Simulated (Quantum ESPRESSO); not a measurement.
LiHF2 (changed cell): field gradients at the nuclei

```
LiF2H
1.0
    1.47432     0.85120     4.32302
   -1.47432     0.85120     4.32302
    0.00000    -1.70240     4.32302
Li H F
1 1 2
Direct
  0.00000   0.00000   0.00000
  0.50000   0.50000   0.50000
  0.41249   0.41249   0.41249
  0.58751   0.58751   0.58751
```
The cell was made here from a computed Materials Project entry: strained by -1 % along the unique axis and by +0.5 % across it, atoms relaxed (PBE without dispersion, pw.x of a modified build of Quantum ESPRESSO, symmetry kept). The parent is LiHF2 in R-3m; whether this form has been observed was not checked. Stability against distortions was not tested.

Convention: |Vzz| is the largest principal value, η_Q = (Vxx − Vyy)/Vzz, |C_Q| = |eQVzz/h|. Cores are frozen. Against all-electron runs on small test molecules, this scheme's |Vzz| missed by −3 to +1 % on H, −6 to +4 % (−29 % in KF) on F. Static lattice: thermal averaging is not included.

Quadrupole moments taken as inputs (sizes, barn, from the tables of PySCF and pymatgen): ⁷Li 0.0401, ²H 0.00286.

Q: What do the calculations give at each independent site (field gradients by a PBE PAW density (pw.x of Quantum ESPRESSO, JTH datasets) with the all-electron reconstruction of Petrilli and co-workers, 30 Ha, k-mesh 9×9×9 through Γ)?

A: 
| site | site symmetry | Vzz (a.u.) | η_Q | ∣C_Q∣ (MHz) |
|---|---|---|---|---|
| Li (atom 1) | -3m | under 0.02 | – | under 0.19 (⁷Li) |
| H (atom 2) | -3m | 0.094 | 0.00 | 0.063 (²H) |
| F (atoms 3, 4) | 3m | 1.065 | 0.00 | – |
